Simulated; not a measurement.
V2OS2:
```xyz
5
Lattice="3.8600 0.0000 0.0000 0.0000 3.8600 0.0000 0.0000 0.0000 33.0000" Properties=species:S:1:pos:R:3 pbc="T T F"
O      0.0000     0.0000    16.5000
V      0.0000     1.9300    16.5000
V      1.9300     0.0000    16.5000
S      1.9300     1.9300    18.0674
S      1.9300     1.9300    14.9326
```
The run is spin-polarised; directions of the spins, atom by atom: 0 ↑ ↓ 0 0.
The layer is periodic in x and y and isolated along z.

In-plane strain on the PBE-relaxed layer, atoms relaxed; PBE in a plane-wave PAW code. Strained cells keep their symmetry and size, so buckling under compression is not allowed; words on stability below refer to the unstrained layer.

| strain x / y (%) | ΔE (meV/atom) | tension xx (N/m) | tension yy (N/m) | thickness (Å) | work function (eV) |
|---|---|---|---|---|---|
| -2 / -2 | 14.4 | -4.07 | -4.07 | 3.18 | 5.68 |
| -1 / 0 | ___ | ___ | ___ | ___ | ___ |
| 0 / 0 | 0.0 | 0.00 | 0.00 | 3.13 | 5.76 |
| 1 / 0 | ___ | ___ | ___ | ___ | ___ |
| 2 / 2 | 12.8 | 3.27 | 3.27 | 3.09 | 5.82 |
| 4 / 4 | 48.1 | 5.84 | 5.84 | 3.04 | 5.85 |

Q: Fill in the missing entries.

A: 
- 1 / 0, ΔE (meV/atom): 1.3
- 1 / 0, tension xx (N/m): 1.39
- 1 / 0, tension yy (N/m): 0.35
- 1 / 0, thickness (Å): 3.12
- 1 / 0, work function (eV): 5.78
- -1 / 0, ΔE (meV/atom): 1.4
- -1 / 0, tension xx (N/m): -1.57
- -1 / 0, tension yy (N/m): -0.34
- -1 / 0, thickness (Å): 3.15
- -1 / 0, work function (eV): 5.74

Space group P4/mmm (V2Se2O-type). The layer was typed in or built on a layer type; whether it exists free-standing was not checked. The PBE relaxation kept the symmetry of its start, as lowered by the spin order; whether a distortion lowers the energy is not shown. Spin order of the final state: antiferromagnetic, chosen from 5 collinear starts compared on coarse meshes (ties went to the first, and starts can fall back to one state), not a proven ground state. No Hubbard U is applied.

Potentials: the later of the program's two PAW sets.
